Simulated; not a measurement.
One crystal and one scan (frozen-phonon scan) at two levels, PBE (plane waves to 420 eV, PAW, scalar-relativistic) and r2SCAN (plane waves to 500 eV, PAW, scalar-relativistic), each from its own relaxed cell and on its own mesh. The cell shown is that of PBE.

Relaxed ZrN (rock salt):

```
CELL_PARAMETERS angstrom
      0.00000     4.59522     4.59522
      2.29761     2.29761     4.59522
      2.29761     2.29761     0.00000
ATOMIC_POSITIONS crystal
  N  0.00000 0.00000 0.00000
  N  0.50000 0.00000 0.00000
  Zr 0.00000 0.50000 0.50000
  Zr 0.50000 0.50000 0.50000
```

The atoms are displaced by Q × the pattern below (from a DFPT mode at X = (0.5, 0.5, 0.0), largest move 1; Q in Å), at fixed cell. It is one choice among 2 degenerate patterns. (q is in reciprocal vectors of the primitive cell; the cell shown is doubled to hold the pattern.)

```json
[
 {"atom": "N1", "x": "0.000", "y": "-0.520", "z": "0.000"},
 {"atom": "N2", "x": "0.000", "y": "0.520", "z": "0.000"},
 {"atom": "Zr3", "x": "0.000", "y": "1.000", "z": "0.000"},
 {"atom": "Zr4", "x": "0.000", "y": "-1.000", "z": "0.000"}
]
```

The PAW data are the program's earlier set. ZrN is run without spin polarisation. ZrN was relaxed with its symmetry unable to fall. With partly filled bands, energies and forces of such displacements shift with the k mesh and the smearing. Both scans cover Q from -0.180 to 0.180 Å.

ΔE (meV/cell), each from the undisplaced structure of its own level:

```json
[
 {"Q (Å)": "-0.180", "PBE": "432", "r2SCAN": "451"},
 {"Q (Å)": "-0.150", "PBE": "300", "r2SCAN": "314"},
 {"Q (Å)": "-0.120", "PBE": "193", "r2SCAN": "201"},
 {"Q (Å)": "-0.090", "PBE": "108", "r2SCAN": "withheld"},
 {"Q (Å)": "-0.060", "PBE": "48", "r2SCAN": "51"},
 {"Q (Å)": "-0.030", "PBE": "12", "r2SCAN": "13"},
 {"Q (Å)": "0.000", "PBE": "0", "r2SCAN": "0"},
 {"Q (Å)": "0.030", "PBE": "12", "r2SCAN": "13"},
 {"Q (Å)": "0.060", "PBE": "48", "r2SCAN": "51"},
 {"Q (Å)": "0.090", "PBE": "108", "r2SCAN": "withheld"},
 {"Q (Å)": "0.120", "PBE": "193", "r2SCAN": "201"},
 {"Q (Å)": "0.150", "PBE": "300", "r2SCAN": "314"},
 {"Q (Å)": "0.180", "PBE": "432", "r2SCAN": "451"}
]
```

### Question
Estimate the r2SCAN value at -0.090 from the PBE value there and the ratio of the two levels in the two nearest given rows on that side of the minimum.

### Answer
At -0.120 and -0.060 the ratio r2SCAN/PBE averages 1.052, which gives 1.052 × 108 = 114 meV/cell. The calculation gives 114 meV/cell, +5.6 % against PBE.

(For displaced atoms, the force is minus the slope of the energy, and its curvature is a force constant, which sets phonon frequencies.)
